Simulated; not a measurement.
TiS2:
```cif
data_S2Ti
_chemical_formula_sum 'S2 Ti1'
_space_group_name_H-M_alt 'P-3m1'
_space_group_IT_number 164
_space_group_name_Hall '-P 3 2"'
_cell_length_a 3.36011
_cell_length_b 3.36011
_cell_length_c 5.52121
_cell_angle_alpha 90.000
_cell_angle_beta 90.000
_cell_angle_gamma 120.000
loop_
_atom_site_label
_atom_site_type_symbol
_atom_site_symmetry_multiplicity
_atom_site_Wyckoff_symbol
_atom_site_fract_x
_atom_site_fract_y
_atom_site_fract_z
_atom_site_occupancy
S1 S 2 d 0.33333 0.66667 0.25867 1
Ti1 Ti 1 a 0.00000 0.00000 0.00000 1
```

Relaxed at zero pressure with plane-wave PAW PBE+D3(BJ).

The volume is raised by 6 % and shape and atoms relax at that volume. What pressure results, and how do the axes share the change?

-1.6 GPa; a 0.8 %, b 0.8 %, c 4.3 %; the energy rises by 6 meV/atom.

Give the new structure.


Space group P-3m1 (No. 164); a = 3.3870 Å, b = 3.3870 Å, c = 5.7598 Å, α = 90.00°, β = 90.00°, γ = 120.00°

```tsv
atom	site	symmetry	x	y	z
S	2d	3m.	0.3333	0.6667	0.2474
Ti	1a	-3m.	0.0000	0.0000	0.0000
```

The phase is kept; no other phase was compared at this pressure.

The cell was relaxed with PBE+D3(BJ) under the symmetry of its start. The run is not spin-polarised.

Potentials: the earlier of the program's two PAW sets.
